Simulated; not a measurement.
C2F4 on a (100) slab of ZnS (P6_3mc (No. 186)), 4 planes, outer planes ZnS (top) and ZnS (bottom), 1 a cell of 47.3 Å², relaxed and still whole (its atoms last):

```xyz
22
Lattice="7.5879 0.0000 0.0000 0.0000 6.2355 0.0000 0.0000 0.0000 25.0830" Properties=species:S:1:pos:R:3 pbc="T T T"
Zn    3.7939    6.2005    8.0000
Zn    0.0000    6.2005    8.0000
S     3.7939    3.8698    8.0000
S     0.0000    3.8698    8.0000
Zn    5.6909    3.0827    9.0952
Zn    1.8970    3.0827    9.0952
S     5.6909    0.7521    9.0952
S     1.8970    0.7521    9.0952
Zn    5.6901    6.1659   11.3833
Zn    1.8997    6.1709   11.3769
S     5.6921    3.8161   11.3667
S     1.8978    3.8198   11.3552
Zn    0.0034    2.7165   11.9421
Zn    3.7929    2.7183   11.9445
S     0.0024    0.5796   12.5089
S     3.7938    0.5817   12.5125
F     0.4432    5.9488   15.8664
C     1.6653    5.5567   15.5447
F     2.5944    6.4628   15.8014
C     1.9303    4.3565   15.0301
F     3.1543    3.9370   14.7241
F     0.9909    3.4453   14.7868
```

Computed with DFT PBE+D3(BJ), scalar-relativistic, plane waves, PAW. Settings: cutoff 420 eV, Γ-centred mesh 2×3×1 on the computed 22-atom cell, Gaussian smearing of 0.05 eV; no spin polarisation. The cell repeats along c with a dipole correction in the vacuum.

It binds with 0.30 eV a molecule against the clean slab and the free molecule (no zero-point or thermal terms); its shortest contact is F–Zn 3.10 Å. Take first-order desorption with no barrier to adsorption, no reaction on the face and an assumed prefactor of 10^13 s⁻¹.

Question: How long does a molecule stay at 573 K?

Answer: τ = ν⁻¹·exp(E/k_BT) with k_BT = 0.0494 eV: E/k_BT = 6.1, so τ ≈ 4×10^-11 s. At about one hit a site a second (10⁻⁶ mbar) the coverage is near τ × 1 s⁻¹, so a layer needs more than atmospheric pressure.

Question: Where does its peak lie in a desorption experiment heated at 5 K/s?

Answer: The peak obeys E/(k_B·T_p²) = (ν/β)·exp(−E/k_BT_p). Solving gives T_p ≈ 117 K (E/k_BT_p = 29.7). An error of 0.1 eV in E moves it by about 39 K, and larger molecules have larger prefactors, which lowers it.

Question: Is this physisorption or chemisorption?

Answer: The tightest contact, F–Zn 3.10 Å, is 1.73 times the sum of covalent radii, and deformation and lateral interaction add up to -0.02 eV; about 0.02 e cross the plane between them. This is physisorption.

The clean reference is an ideal cut relaxed in this small cell. Real faces with dangling bonds reconstruct or are passivated, and a lower clean face would weaken the binding, shorten τ and lower T_p.

Wall-clock times, where recorded: PBE+D3(BJ) single point (3 runs, 6 to 22 atoms), 5.9 to 34 s each; PBE+D3(BJ) cell relaxation (4 atoms), 30 s; PBE+D3(BJ) relaxation (5 runs, 6 to 22 atoms), 26 s to 15 min each. They ran on 4 threads of Arm Neoverse V1 or Intel Xeon at 2.7 GHz. Launch command of the longest: `dft run input.yaml --threads 4 --pin off --max-ram 10240MiB --backend cpu --events-out ev --progress --plain --runs-dir out`. Each time covers all that its run computed. The hosts were shared with other jobs. The program was a development build.
